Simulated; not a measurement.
IrW:
```
CELL_PARAMETERS angstrom
      0.00000     2.57353     2.57353
      2.57353     0.00000     2.57353
      2.57353     2.57353     0.00000
ATOMIC_POSITIONS crystal
  Ir 0.00000 0.00000 0.00000
  W  0.50000 0.50000 0.50000
```

Relaxed with PBEsol. Special points in fractions of this cell's reciprocal vectors: Γ (0.000, 0.000, 0.000); X (0.500, 0.000, 0.500); U (0.625, 0.250, 0.625); K (0.375, 0.375, 0.750); L (0.500, 0.500, 0.500); W (0.500, 0.250, 0.750).

Q: List the band energies nearest the Fermi level at these points for DFT-PBEsol with PAW potentials.

A: In eV from the Fermi level; about four levels below and three above (degenerate sets whole), none deeper than 8.9 eV; points with the same levels are listed once.

```csv
k,below,above
Γ,-6.06 -6.06 -5.44 -5.44 -5.44,2.56 2.56 2.56
X,-4.64 -1.92 -1.92 -1.44,0.83 0.83 2.76
U,-4.38 -3.85 -2.40 -0.28,0.75 0.80 0.87
L,-2.29 -2.29 -2.05 -2.05 -0.97,0.19 0.19 1.32
W,-5.19 -3.02 -1.89 -1.63,0.78 0.80 0.80
```

Space group Fm-3m (rock salt). The start of the workflow was typed in or built on a structure type; neither database checked (COD, Materials Project) lists it. COD files the formula under space group No. 51. Whether it is the stable phase at ambient conditions was not checked. The PBEsol relaxation kept the symmetry of its start. At this level the phase is mechanically unstable. The run is not spin-polarised. Its formation energy is positive at this level, so the cell may be metastable or incomplete. Spin–orbit coupling is left out wherever it is not named.

Potentials: the earlier of the program's two PAW sets. The files were generated under PBE; for other functionals the program regenerates the frozen cores, and for LDA and PBEsol the local potential too.
